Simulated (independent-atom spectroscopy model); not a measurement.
## CsCuBr₃: calculated X-ray and electron spectroscopy data

Density 4.618 g/cm³ (from a DFT-relaxed cell); formula mass 436 g/mol; mass fractions Cs 30.5 %, Cu 14.6 %, Br 55.0 %.

**Photon attenuation.** Computed as the mass-weighted sum of elemental attenuation coefficients from the Elam tables.

| hν (keV) | μ/ρ (cm²/g) | half-value layer (mm) | photo (%) | coherent (%) | incoherent (%) |
| --- | --- | --- | --- | --- | --- |
| 3.84 | 548.6 | 0.00274 | 99.2 | 0.8 | 0.0 |
| 6.08 | 318.2 | 0.00472 | 98.9 | 1.0 | 0.0 |
| 10 | 113.1 | 0.0133 | 98.1 | 1.9 | 0.1 |
| 40 | 12.30 | 0.122 | 96.3 | 2.7 | 0.9 |
| 59.54 | 4.252 | 0.353 | 93.0 | 4.2 | 2.8 |
| 80 | 1.939 | 0.774 | 88.3 | 5.5 | 6.2 |
| 100 | 1.091 | 1.38 | 82.6 | 6.7 | 10.7 |
| 150 | 0.4229 | 3.55 | 65.8 | 8.3 | 25.9 |
| 200 | 0.2438 | 6.16 | 49.7 | 8.4 | 41.9 |
| 599 | 0.07819 | 19.2 | 8.1 | 3.2 | 88.7 |

**Electron-excited X-ray lines.** Calculated thin-foil intensities (RBEB ionisation, xraylib yields and rates) for an ideal detector. Only a fixed set of main lines is modelled (Kα, Kβ; from Sc Lℓ, Lη, Lα, Lβ1-4,6,15, Lγ1-3; from Gd Mα and Mβ, which are rough), and Siegbahn partners within 80 eV are merged at their weighted mean. Lines under 0.5 % are left out.

Conditions: 100 keV beam, spectrum up to 40 keV.

| energy (keV) | assignment | relative intensity |
| --- | --- | --- |
| 0.811 | Cu Lℓ | 2.0 |
| 0.929 | Cu Lα1,2 | 32.7 |
| 0.949 | Cu Lβ1 | 8.4 |
| 1.022 | Cu Lβ3,4 | 1.6 |
| 1.293 | Br Lℓ | 4.3 |
| 1.339 | Br Lη | 1.6 |
| 1.481 | Br Lα1,2 | 100.0 |
| 1.523 | Br Lβ6 | 0.50 |
| 1.526 | Br Lβ1 | 42.9 |
| 1.598 | Br Lβ3,4 | 5.8 |
| 3.795 | Cs Lℓ | 1.1 |
| 4.285 | Cs Lα1,2 | 27.8 |
| 4.620 | Cs Lβ1 | 12.4 |
| 4.690 | Cs Lβ3,4 | 4.9 |
| 4.935 | Cs Lβ2,15 | 4.2 |
| 5.281 | Cs Lγ1 | 1.9 |
| 5.549 | Cs Lγ2,3 | 1.1 |
| 8.041 | Cu Kα1,2 | 27.1 |
| 8.905 | Cu Kβ1,3 | 3.6 |
| 11.908 | Br Kα1,2 | 58.2 |
| 13.290 | Br Kβ1,3 | 8.9 |
| 13.469 | Br Kβ2 | 0.67 |
| 30.625 | Cs Kα2 | 1.4 |
| 30.973 | Cs Kα1 | 2.6 |
| 34.964 | Cs Kβ1,3 | 0.76 |

**X-ray optical constants.** With n = 1 − δ + iβ, δ and β are computed by summing Henke factors over the formula unit; they are rough near edges. The attenuation length counts photoabsorption alone, and no critical angle is given where β exceeds 0.3 δ.

| hν (eV) | δ | β | attenuation length (μm) | critical angle (°) |
| --- | --- | --- | --- | --- |
| 91.84 | 3.126e-03 | 2.413e-02 | 0.0445 | – |
| 365 | 3.488e-03 | 1.924e-03 | 0.140 | – |
| 500 | 2.058e-03 | 8.122e-04 | 0.243 | – |
| 676.8 | 1.072e-03 | 3.287e-04 | 0.444 | – |
| 1740 | 2.200e-04 | 9.802e-05 | 0.578 | – |
| 4410 | 4.094e-05 | 3.952e-06 | 5.66 | 0.518 |
| 8047.8 | 1.251e-05 | 8.709e-07 | 14.1 | 0.287 |
| 12398.4 | 5.219e-06 | 2.333e-07 | 34.1 | 0.185 |
| 17479.3 | 2.708e-06 | 1.600e-07 | 35.3 | 0.133 |
| 26800 | 1.157e-06 | 3.218e-08 | 114 | 0.0872 |

The total electron density is 1.20 per Å³.
